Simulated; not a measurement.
InBi: a form to analyse

```yaml
crystal:
  lattice:
    - [0.00000, 3.16330, 3.16330]
    - [3.16330, 0.00000, 3.16330]
    - [3.16330, 3.16330, 0.00000]
  atoms:
    - { symbol: In, position: [0.00000, 0.00000, 0.00000] }
    - { symbol: Bi, position: [0.50000, 0.50000, 0.50000] }
```

Task: Give the reciprocal lattice vectors (with 2π) and the volume of the Brillouin zone.

Result: rows in 1/Å:
```
-0.9931   0.9931   0.9931
 0.9931  -0.9931   0.9931
 0.9931   0.9931  -0.9931
```

Zone volume 3.918 Å⁻³.

Task: Reduce the Γ-centred 12×12×12 Monkhorst–Pack mesh by symmetry and time reversal: how many points are left?

Result: 72 of 1728.

Task: Which high-symmetry points and path would a band plot use?

Result: This is not unique; one that fits is the path of Hinuma et al. (seekpath, lattice type cF2): Γ–X, X–U, K–Γ, Γ–L, L–W, W–X.

```tsv
point	k1	k2	k3
Γ	0.0000	0.0000	0.0000
X	0.5000	0.0000	0.5000
U	0.6250	0.2500	0.6250
K	0.3750	0.3750	0.7500
L	0.5000	0.5000	0.5000
W	0.5000	0.2500	0.7500
```

Cell and atoms are relaxed ones (PBE, not spin-polarised, no dispersion term). This is a model phase: the elements were set into a structure type, and it need not exist. By spglib and pymatgen, symprec 0.01 Å.
